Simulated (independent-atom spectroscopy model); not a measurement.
X-ray reflectivity of SnO₂ / PbS / GaN / SiO₂

Simulated: specular X-ray reflectivity by Parratt recursion with Névot-Croce roughness and Henke factors; no beam divergence or background; θ is the grazing angle of incidence, not 2θ. Photon energy 8047.8 eV; layers from the top.

```
layer  density (g/cm³)  thickness (nm)  roughness of its top (nm)
 SnO₂             6.45            21.4                       0.13
  PbS             6.99            28.6                       0.44
  GaN             5.61            1.64                       0.12
 SiO₂              2.2       substrate                       0.55
```

| θ (°) | log₁₀ R |
| --- | --- |
| 0.07 | -0.02 |
| 0.09 | -0.02 |
| 0.11 | -0.02 |
| 0.13 | -0.03 |
| 0.15 | -0.04 |
| 0.17 | -0.04 |
| 0.19 | -0.05 |
| 0.21 | -0.06 |
| 0.23 | -0.07 |
| 0.25 | -0.08 |
| 0.27 | -0.09 |
| 0.29 | -0.11 |
| 0.31 | -0.15 |
| 0.33 | -0.22 |
| 0.35 | -0.40 |
| 0.37 | -0.65 |
| 0.39 | -0.93 |
| 0.41 | -1.00 |
| 0.43 | -1.29 |
| 0.45 | -1.21 |
| 0.47 | -1.39 |
| 0.49 | -1.69 |
| 0.51 | -1.54 |
| 0.53 | -1.68 |
| 0.55 | -2.01 |
| 0.57 | -1.82 |
| 0.59 | -1.81 |
| 0.61 | -2.12 |
| 0.63 | -2.19 |
| 0.65 | -2.02 |
| 0.67 | -2.17 |
| 0.69 | -2.51 |
| 0.71 | -2.36 |
| 0.73 | -2.25 |
| 0.75 | -2.45 |
| 0.77 | -2.67 |
| 0.79 | -2.49 |
| 0.81 | -2.45 |
| 0.83 | -2.69 |
| 0.85 | -2.87 |
| 0.87 | -2.69 |
| 0.89 | -2.67 |
| 0.91 | -2.91 |
| 0.93 | -3.00 |
| 0.95 | -2.81 |
| 0.97 | -2.82 |
| 0.99 | -3.04 |
| 1.01 | -3.13 |
| 1.03 | -2.99 |
| 1.05 | -3.01 |
| 1.07 | -3.23 |
| 1.09 | -3.28 |
| 1.11 | -3.13 |
| 1.13 | -3.14 |
| 1.15 | -3.33 |
| 1.17 | -3.37 |
| 1.19 | -3.25 |
| 1.21 | -3.27 |
| 1.23 | -3.47 |
| 1.25 | -3.53 |

The reflectivity stays below one half from 0.35° on. Away from its ends the grid shows 11 minima deeper than 0.02 in log₁₀ R, and log₁₀ R is -3.5 at 1.25°.
